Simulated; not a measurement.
Ca (nearly bcc (W type), space group No. 139) at seven volumes, plane-wave PAW r²SCAN, shape and atoms relaxed at each. One row is withheld.

```json
[
 {"V (Å³/atom)": "39.417", "P (GPa)": "1.87"},
 {"V (Å³/atom)": "40.717", "P (GPa)": "1.18"},
 {"V (Å³/atom)": "42.016", "P (GPa)": "0.56"},
 {"V (Å³/atom)": "43.316", "P (GPa)": "0.00"},
 {"V (Å³/atom)": "44.615", "P (GPa)": "-0.50"},
 {"V (Å³/atom)": "45.915", "P (GPa)": "-0.94"},
 {"V (Å³/atom)": "47.214", "P (GPa)": "?"}
]
```

Fit the shown pressures and predict the withheld one.

P = (3/2)B₀(x^(7/2) − x^(5/2))[1 + (3/4)(B′ − 4)(x − 1)] with x = (V₀/V)^(2/3). Least squares on the six rows gives V₀ = 43.320 Å³/atom, B₀ = 17.5 GPa, B′ = 2.68. At V = 47.214, x = 0.9442 and P = -1.34 GPa. The run itself gave -1.34 GPa.

Space group I4/mmm (nearly bcc (W type)). The workflow started from a Materials Project entry (that database holds measured and hypothetical structures alike); the Crystallography Open Database files this formula in space group No. 229, but the cells were not matched. It is not the phase usual at ambient conditions (space group No. 225). The cell lies within 0.08 Å of space group Im-3m (bcc (W type)), so the lower symmetry may be a remainder of the relaxation. The r²SCAN relaxation kept the symmetry of its start; whether a distortion lowers the energy is not shown.

Potentials: the earlier of the program's two PAW sets. The files were generated under PBE; for other functionals the program regenerates the frozen cores, and for LDA and PBEsol the local potential too.
